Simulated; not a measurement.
# Property card for MoPd

MoPd:
```yaml
crystal:
  lattice:
    - [0.00000, 2.57272, 2.57272]
    - [2.57272, 0.00000, 2.57272]
    - [2.57272, 2.57272, 0.00000]
  atoms:
    - { symbol: Pd, position: [0.00000, 0.00000, 0.00000] }
    - { symbol: Mo, position: [0.50000, 0.50000, 0.50000] }
```

Space group Fm-3m (No. 225), rock salt; conventional cell a = 5.1454 Å, b = 5.1454 Å, c = 5.1454 Å, α = 90.00°, β = 90.00°, γ = 90.00°.

Method: DFT-PBEsol with PAW potentials. The cell and atoms are relaxed at this level. Other levels are named where they apply.

Cell and energy:

```json
{
  "volume_per_atom": "17.03 Å³",
  "density": "9.87 g/cm³",
  "Formation energy from the elements (no fitted shifts)": "1.14 eV/atom"
}
```

Electronic structure:

```json
{
 "electronic_character": "metallic (no gap)",
 "Density of states at the Fermi level": "1.7 states/eV per atom (mean over ±0.08 eV)",
 "Gap with spin–orbit coupling": "none (metallic)"
}
```

Mechanics:

```json
{
 "Bulk modulus (Birch–Murnaghan fit)": "192 GPa",
 "Pressure derivative B′": "4.7",
 "Elastic constants (relaxed ions, GPa)": "C11 = 294, C12 = 142, C44 = -8.8",
 "mechanical_stability": "unstable (C has a negative eigenvalue)"
}
```

Phonons:

```json
{
 "highest_zone_centre_frequency": "143 cm⁻¹",
 "zone_centre_stability": "no imaginary mode at Γ"
}
```

The start of the workflow was typed in or built on a structure type; neither database checked (COD, Materials Project) lists it. Its standing as an ambient phase is unchecked. The cell was relaxed with PBEsol under the symmetry of its start. The run is not spin-polarised. Its formation energy is positive at this level, so the cell may be metastable or incomplete. As this level gives no gap, shear constants depend on the k-mesh and smearing (Fermi–Dirac, 0.1 eV here). As this level gives no gap, phonon frequencies hold no LO–TO term and depend on the k-mesh and smearing (Fermi–Dirac, 0.1 eV here). The references are the lowest solids computed at this level, not always the standard phases. Scalar-relativistic: spin–orbit coupling is off unless named, which matters more the heavier the elements.

Potentials: the earlier of the program's two PAW sets. The files were generated under PBE; for other functionals the program regenerates the frozen cores, and for LDA and PBEsol the local potential too.
